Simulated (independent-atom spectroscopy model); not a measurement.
**Zr₃Ag: electron backscattering and penetration**

Material: Zr₃Ag, density 7.624 g/cm³ (from a cell in the Crystallography Open Database). Monte Carlo simulation with 6000 electron tracks, free-atom Dirac elastic cross sections and the Joy-Luo stopping power; no straggling, secondaries or channelling.

Beam tilt 0° from the normal.

| beam (keV) | backscatter coefficient | mean exit energy / beam energy | depth holding 99 % of tracks (nm) | median deposition depth (nm) | radius holding 90 % of exits (nm) |
| --- | --- | --- | --- | --- | --- |
| 10 | 0.37 | 0.73 | 400 | 120 | 220 |
| 20 | 0.37 | 0.72 | 1200 | 360 | 690 |
| 50 | 0.39 | 0.73 | 5500 | 1600 | 3200 |

Run: 3.1 s of CPU time on 1 thread of Intel(R) Xeon(R) Processor @ 2.60GHz (shared host), peak memory 0.87 GiB.
